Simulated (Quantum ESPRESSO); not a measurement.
pw.x input (Quantum ESPRESSO 7.5; PBE, PseudoDojo stringent norm-conserving files, scalar-relativistic):

```
&CONTROL
  calculation = 'scf'
  pseudo_dir = './pseudo'
  outdir = './out'
  tprnfor = .true.
  tstress = .true.
/
&SYSTEM
  ibrav = 0
  nat = 3
  ntyp = 2
  ecutwfc = 104.0
  ecutrho = 416.0
  occupations = 'smearing'
  smearing = 'fd'
  degauss = 0.002
  nbnd = 25
/
&ELECTRONS
  conv_thr = 3e-10
/
ATOMIC_SPECIES
K 39.0983 K.upf
Se 78.9710 Se.upf
CELL_PARAMETERS angstrom
  0.000000000000   3.804287819000   3.804287819000
  3.804287819000   0.000000000000   3.804287819000
  3.804287819000   3.804287819000   0.000000000000
ATOMIC_POSITIONS crystal
K   0.250000000000   0.250000000000   0.250000000000
K   0.750000000000   0.750000000000   0.750000000000
Se   0.000000000000   0.000000000000   0.000000000000
K_POINTS automatic
6 6 6 0 0 0
```

End of the output:

```
     total energy              =    -796.98932459 Ry
     estimated scf accuracy    <       0.00000006 Ry
     total energy              =    -796.98932463 Ry
     estimated scf accuracy    <          1.3E-09 Ry
     total energy              =    -796.98932463 Ry
     estimated scf accuracy    <          5.1E-10 Ry
[...]
     the Fermi energy is     4.3678 ev
!    total energy              =    -796.98932463 Ry
     estimated scf accuracy    <          8.3E-13 Ry
     smearing contrib. (-TS)   =       0.00000000 Ry
     internal energy E=F+TS    =    -796.98932463 Ry
     The total energy is F=E-TS. E is the sum of the following terms:
     one-electron contribution =    -788.75153402 Ry
     hartree contribution      =     370.98313248 Ry
     xc contribution           =     -83.42172351 Ry
     ewald contribution        =    -295.79919957 Ry
     convergence has been achieved in  10 iterations
     Forces acting on atoms (cartesian axes, Ry/au):
     atom    1 type  1   force =     0.00000000    0.00000000    0.00000000
     atom    2 type  1   force =     0.00000000    0.00000000    0.00000000
     atom    3 type  2   force =     0.00000000    0.00000000    0.00000000
     Total force =     0.000000     Total SCF correction =     0.000000
     Computing stress (Cartesian axis) and pressure
          total   stress  (Ry/bohr**3)                   (kbar)     P=       11.48
   0.00007806   0.00000000   0.00000000           11.48        0.00        0.00
   0.00000000   0.00007806   0.00000000            0.00       11.48        0.00
   0.00000000   0.00000000   0.00007806            0.00        0.00       11.48
```
In a gapped system the printed Fermi energy is only some level inside the gap.

Spin-orbit coupling is not included.

Geometry relaxed with PBEsol.
